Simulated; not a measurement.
## Is this Co2Si3Ru stable against decomposition?

Level of theory: DFT PBE, scalar-relativistic, plane waves, PAW. Settings: cutoff 420 eV, Γ-centred meshes spaced at most about 0.3 Å⁻¹, and about 0.25 Å⁻¹ or finer for metals (2π included), Gaussian smearing. No spin polarisation.

The zero of energy is the elements' standard structures at the same level; no fitted shifts are applied.

These are static total energies at zero pressure.

The competitors are the elements and 13 reference phases of this chemical system (from databases or known types, among them Co2Si, Co3Ru, Co3Si, Co4Ru, CoRu, CoSi, CoSi2, CoSi3), relaxed at the same level; other known phases may be missing.

The candidate was reached from: Ru/Co ordered on a cell of SiRu.

```
Co Si Ru
1.0
     2.88877    0.00000    0.00000
     0.00000    2.88877    0.00000
     0.00000    0.00000    8.20592
Co Si Ru
2 3 1
Direct
  0.00000 0.00000 0.84080
  0.00000 0.00000 0.15920
  0.50000 0.50000 0.00000
  0.50000 0.50000 0.31919
  0.50000 0.50000 0.68081
  0.00000 0.00000 0.50000
```

Q: Where does it stand against these competitors?

A: Not stable. Its formation energy is -0.457 eV/atom. The lowest competing mixture at this composition is this:

| phase | space group | source | share of atoms | ΔE_f (eV/atom) |
| --- | --- | --- | --- | --- |
| CoSi | P2_13 (No. 198) | Materials Project | 0.6667 | -0.606 |
| SiRu | P2_13 (No. 198) | Materials Project | 0.3333 | -0.633 |

The mixture lies at -0.615 eV/atom, and the candidate lies 158 meV/atom above it. The candidate matches no cell in the subsets of the Crystallography Open Database and the Materials Project at hand. It is metastable at best. Checks: no imaginary mode at Γ (other wave vectors untested).
